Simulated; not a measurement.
BaSn2:
```xyz
3
Lattice="4.7094 0.0000 0.0000 -2.3547 4.0785 0.0000 0.0000 0.0000 5.6135" Properties=species:S:1:pos:R:3 pbc="T T T"
Ba     0.0000     0.0000     2.8067
Sn     2.3547     1.3595     5.0376
Sn     0.0000     2.7190     0.5759
```

Relaxed with r²SCAN. Special points in fractions of this cell's reciprocal vectors: Γ (0.000, 0.000, 0.000); M (0.500, 0.000, 0.000); K (0.333, 0.333, 0.000); A (0.000, 0.000, 0.500); L (0.500, 0.000, 0.500); H (0.333, 0.333, 0.500).

Task: List the band energies nearest the Fermi level at these points for DFT-r²SCAN with PAW potentials.

Result: In eV from the Fermi level; about four levels below and three above (degenerate sets whole), none deeper than 8.9 eV; points with the same levels are listed once.

```csv
k,below,above
Γ,-4.29 -1.51 -1.51 -1.46,0.24 1.93 1.93
M,-7.32 -3.07 -2.25 -0.63,0.03 1.03 1.48
K,-7.74 -7.74 -3.98 -2.08 -2.08,1.71 1.71 2.90
A,-5.49 -1.01 -1.01 -0.45,0.38 0.38 1.02
L,-6.91 -2.67 -2.54 -2.32,0.91 2.18 2.61
H,-7.90 -7.90 -3.31 -2.05 -2.05,1.37 2.33 2.33
```

Space group P-3m1. The workflow started from a Materials Project entry (that database holds measured and hypothetical structures alike); the Crystallography Open Database files this formula in space group No. 164, but the cells were not matched. Its standing as an ambient phase is unchecked. The cell was relaxed with r²SCAN under the symmetry of its start; whether a distortion lowers the energy is not shown. The Fermi level of a semimetal is unsure by some 0.05 eV on such meshes. Spin–orbit coupling is left out wherever it is not named.

Potentials: the later of the program's two PAW sets.
